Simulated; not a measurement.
# Computed energy against volume: Ge (space group Ia-3)

Ge (space group Ia-3)

```cif
data_Ge8
_chemical_formula_sum 'Ge8'
_space_group_name_H-M_alt 'P 1'
_space_group_IT_number 1
_cell_length_a 6.00785
_cell_length_b 6.00785
_cell_length_c 6.00785
_cell_angle_alpha 109.471
_cell_angle_beta 109.471
_cell_angle_gamma 109.471
loop_
_space_group_symop_operation_xyz
  'x, y, z'
loop_
_atom_site_label
_atom_site_type_symbol
_atom_site_fract_x
_atom_site_fract_y
_atom_site_fract_z
_atom_site_occupancy
Ge1 Ge 0.50000 0.00000 0.79579 1
Ge2 Ge 0.50000 0.00000 0.20421 1
Ge3 Ge 0.70421 0.70421 0.70421 1
Ge4 Ge 0.29579 0.29579 0.29579 1
Ge5 Ge 0.00000 0.79579 0.50000 1
Ge6 Ge 0.00000 0.20421 0.50000 1
Ge7 Ge 0.79579 0.50000 0.00000 1
Ge8 Ge 0.20421 0.50000 0.00000 1
```

E(V) scan at fixed shape, V₀ the volume above. The atoms relax within the cell's symmetry.

Calculation: PBEsol (plane waves to 420 eV, PAW, scalar-relativistic). k mesh 10×10×10 (Γ-centred), Fermi-Dirac smearing 0.05 eV. E stands for the smeared free energy. Stress and pressure are positive under compression. Ge was relaxed with its symmetry unable to fall. This structure of Ge comes from the Materials Project and wasn't matched to a measured cell, so whether it has been observed is unchecked; the measured ambient cells at hand have space group No. 227. ΔE is measured from the relaxed starting cell.

| V (Å³/cell) | ΔE (meV/atom) | P (GPa) |
|---|---|---|
| 156.91 | 17 | 4.6 |
| 159.42 | 9 | 3.3 |
| 161.92 | 4 | 2.1 |
| 164.43 | 1 | 1.1 |
| 166.93 | 0 | 0.0 |
| 169.43 | 1 | -0.9 |
| 171.94 | 4 | -1.8 |
| 174.44 | 8 | -2.6 |
| 176.95 | 14 | -3.3 |

Read from the data:

The pressure at the smallest volume comes out as 4.6 GPa. The energy cost of the largest compression is 17 meV/atom. The energy cost of the largest expansion is 14 meV/atom and the bulk modulus B₀ (third-order Birch-Murnaghan fit) is 64.9 GPa. The pressure derivative B₀′ (fit) is 4.5 and the equilibrium volume of the fit is 20.87 Å³/atom. The pressure for 5 % compression (fit) is 3.7 GPa.

(Under strain, the slope of the energy per volume gives the stress and its curvature an elastic modulus.)
